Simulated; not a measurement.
Heat capacity per volume for small, fast devices

A comparison from first-principles data. The energy that a pulse needs to warm a small volume, and the thermal time constant, scale with heat capacity per volume.

The reference row is Si. A cube of 50 nm edge is warmed by 50 K from 300 K, with the heat capacity held at its 300 K value. All rows have a gap.

**Data**

Methods, by column: C_V, highest phonon, zero-point energy, vibrational entropy: r²SCAN, harmonic phonons over the whole zone; volume per atom: r²SCAN, relaxed cell. The D4 dispersion term is added in values of the rows TiS2, CaI2 (CdI2 type).

Working rules: share of the Dulong–Petit value = C_V/24.94; C per volume = C_V/(0.6022 V); energy = C per volume × edge³ × ΔT, with 1 nm³ = 10⁻²¹ cm³.

```tsv
crystal	C_V at 300 K (J/(K·mol of atoms))	V (Å³/atom)	highest phonon (cm⁻¹)	zero-point energy (meV/atom)	vibrational entropy at 300 K (J/(K·mol of atoms))	share of 3R (%)	C per volume (J/(K·cm³))	energy (fJ)
CdZn3Se4 (P-43m, cP8)	23.8	24.17	237	27	38.0	95	1.635	10
Si (diamond type), reference	19.7	20.17	518	63	18.8	79	1.622	10
GaP (zinc blende)	21.7	20.25	397	47	25.6	87	1.779	11
4H-BeO	12.6	6.84	1109	118	6.8	51	3.059	19
SrO (rock salt)	22.4	17.17	470	41	27.4	90	2.166	14
6H-SiC	13.3	10.33	978	112	8.2	53	2.138	13
Ge (diamond type)	23.0	22.83	297	36	31.3	92	1.673	10
TiS2 (CdI2 type)	22.2	19.48	402	42	28.0	89	1.892	12
CaI2 (CdI2 type)	24.3	41.07	226	19	47.7	97	0.983	6.1
```

Model phases, started by placing the elements on a structure type or from a typed cell, with no claim that they are known: 4H-BeO. Runs started from generated or typed cells of the structure named: Si; GaP; Ge. Not checked to be the ambient phase: CaI2 (CdI2 type). No claim is made that this is a known or stable phase: CdZn3Se4 (P-43m, cP8). 6H-SiC is a well-known polytype (moissanite). Of the phases: the Γ and L minima of Ge lie closer than these levels can tell, and the real crystal has its minimum at L. Spin–orbit coupling is left out unless named.

**Worked example**

For SrO, step by step:

- share of 3R: 100 × 22.4/24.94 = 90 %
- heat capacity per volume: 22.4/(0.6022 × 17.17) = 2.166 J/(K·cm³)
- energy: 2.166 × 50³ × 50 × 10⁻⁶ = 14 fJ

For Si, step by step:

- share of 3R: 100 × 19.7/24.94 = 79 %
- heat capacity per volume: 19.7/(0.6022 × 20.17) = 1.622 J/(K·cm³)
- energy: 1.622 × 50³ × 50 × 10⁻⁶ = 10 fJ

**Result**

Ranking by heat capacity per volume, lowest first: CaI2 (CdI2 type) (0.983 ± 0.037), Si (1.622 ± 0.061) ≈ CdZn3Se4 (P-43m, cP8) (1.635 ± 0.061) ≈ Ge (1.673 ± 0.063), GaP (1.779 ± 0.067), TiS2 (1.892 ± 0.071), 6H-SiC (2.138 ± 0.080) ≈ SrO (2.166 ± 0.081), 4H-BeO (3.059 ± 0.11). The ± follows from allowances picked for this note (C_V 2 %, volume per atom 1 %, 3 % for the model), carried to first order and added in quadrature; ≈ joins neighbours closer than their two ± added in quadrature. On this figure 1 of 8 candidates do clearly better than the reference.

Share of 3R falls with zero-point energy in these rows (rank correlation −1.00 over 9 rows). The usual reason: stiff, high-frequency modes are frozen out at room temperature. Heat capacity per volume falls with volume per atom in these rows (rank correlation −0.88 over 9 rows). The usual reason: near the classical limit every atom holds 3k_B, so the number of atoms per volume decides.

**Caveats**

Constant-volume harmonic values; C_P is higher, by little in stiff crystals and by several percent in soft ones. Where several phases of a formula are at hand, those over 0.1 eV/atom above the lowest were not drawn (by r²SCAN where it compared them, else by the largest value; a layered or molecular lowest phase counts only with a dispersion term); other phases could lie lower still. The rows are a sample and no shortlist: familiar crystals first, some related and some not, whatever their agreement with measurement; tables with many equal figures were not kept. Limits of the draw: crystals with a gap; no unfamiliar magnets, and cubic perovskites only if shown or known to be stable. As a rule kept out of such tables: 4f compounds, open-shell compounds run without a Hubbard term, cells found unstable in the tests at hand, cells close to a higher symmetry, and runs set to a pressure or over 12 % in volume from the crystal's fullest run.
